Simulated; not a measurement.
**How far is this AlPd2 from the hull?**

The calculation used DFT PBE, scalar-relativistic, plane waves, PAW. Settings: cutoff 420 eV, Γ-centred meshes spaced at most about 0.3 Å⁻¹, and about 0.25 Å⁻¹ or finer for metals (2π included), Gaussian smearing. No spin polarisation.

Energies over the elements count from the elements' standard structures at the same level, with no fitted energy shifts.

All energies are static (0 K, no zero-point motion).

The competitors are the elements and 9 reference phases of this chemical system (from databases or known types, among them Al21Pd8, Al2Pd, Al3Pd, Al3Pd2, Al3Pd5, AlPd, AlPd2, AlPd3), relaxed at the same level; other known phases may be missing.

The candidate was reached from: random cell.

Space group P4/mmm (No. 123). a = 4.118 Å, b = 4.118 Å, c = 2.959 Å, α = 90.00°, β = 90.00°, γ = 90.00°
```csv
atom,site,symmetry,x,y,z
Al,1c,4/mmm,0.5000,0.5000,0.0000
Pd,2e,mmm.,0.0000,0.5000,0.5000
```

Problem. Where does it stand against these competitors?

Solution. Not the lowest form: another structure of the same formula lies lower. Its formation energy is -0.541 eV/atom. The lowest competing phase at this composition is this:

| phase | space group | source | share of atoms | ΔE_f (eV/atom) |
| --- | --- | --- | --- | --- |
| AlPd2 | Pnma (No. 62) | Materials Project | 1.0000 | -0.818 |

The candidate lies 0.28 eV/atom above this phase. The candidate matches no cell in the subsets of the Crystallography Open Database and the Materials Project at hand. A phase this far over the hull is unlikely to be made.
